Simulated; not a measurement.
Mo:
```cif
data_Mo3
_chemical_formula_sum 'Mo3'
_space_group_name_H-M_alt 'P6/mmm'
_space_group_IT_number 191
_space_group_name_Hall '-P 6 2'
_cell_length_a 4.62191
_cell_length_b 4.62191
_cell_length_c 2.53446
_cell_angle_alpha 90.000
_cell_angle_beta 90.000
_cell_angle_gamma 120.000
loop_
_atom_site_label
_atom_site_type_symbol
_atom_site_symmetry_multiplicity
_atom_site_Wyckoff_symbol
_atom_site_fract_x
_atom_site_fract_y
_atom_site_fract_z
_atom_site_occupancy
Mo1 Mo 1 a 0.00000 0.00000 0.00000 1
Mo2 Mo 2 d 0.33333 0.66667 0.50000 1
```

Relaxed at zero pressure with PBEsol in a plane-wave PAW code.

**Question.** The volume is raised by 6 % and shape and atoms relax at that volume. What pressure results, and how do the axes share the change?

**Answer.** -13.2 GPa; a 2.1 %, b 2.1 %, c 1.6 %; the energy rises by 41 meV/atom.

**Question.** Give the new structure.

**Answer.** 
Space group P6/mmm (No. 191); a = b = 4.7208 Å, c = 2.5751 Å, α = β = 90.00°, γ = 120.00°

```csv
atom,site,symmetry,x,y,z
Mo,1a,6/mmm,0.0000,0.0000,0.0000
Mo,2d,-6m2,0.3333,0.6667,0.5000
```

The phase is kept; no other phase was compared at this pressure.

The start of the workflow was typed in or built on a structure type; neither database checked (COD, Materials Project) lists it. It is not the phase usual at ambient conditions (space group No. 229). Symmetry was held in the PBEsol relaxation. At this level the phase is dynamically unstable (imaginary phonons). No spin polarisation was allowed. Axis ratios of metals converge slowly with the k-mesh, so a and c are less sure than the volume.

Potentials: the earlier of the program's two PAW sets. The files were generated under PBE; for other functionals the program regenerates the frozen cores, and for LDA and PBEsol the local potential too.
